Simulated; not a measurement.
## Is this Re3W structure a true minimum?

Theory: DFT PBE, scalar-relativistic, plane waves, PAW. Plane waves to 420 eV, a k mesh through Γ of 12×12×12 on the computed 4-atom cell and Gaussian smearing (0.10 eV); no spin polarisation.

The cell below (4 atoms, Pm-3m (No. 221)) is relaxed within its symmetry. It is a trial structure, and others of Re3W can lie lower.

```yaml
crystal:
  lattice:
    - [3.94272, 0.00000, 0.00000]
    - [0.00000, 3.94272, 0.00000]
    - [0.00000, 0.00000, 3.94272]
  atoms:
    - { symbol: Re, position: [0.00000, 0.50000, 0.50000] }
    - { symbol: Re, position: [0.50000, 0.00000, 0.50000] }
    - { symbol: Re, position: [0.50000, 0.50000, 0.00000] }
    - { symbol: W, position: [0.00000, 0.00000, 0.00000] }
```

For the test a repeat of it with 8 atoms was strained at random by about 1.5 %, the atoms were moved at random (σ = 0.15 Å), and all was relaxed without symmetry on a coarse k mesh with 0.1 eV smearing.

For metals, differences of a few meV/atom aren't resolved. Spin–orbit coupling is left out.

**Question.** Does it come back?

**Answer.** It returns to Pm-3m (No. 221), within 1 meV/atom of the start's energy. So it is a local minimum, stable against the distortions that fit this cell and this draw; softer or longer ones aren't excluded.

Cost: 3 runs of about 11 core-minutes in all, on Arm Neoverse V1 (shared hosts).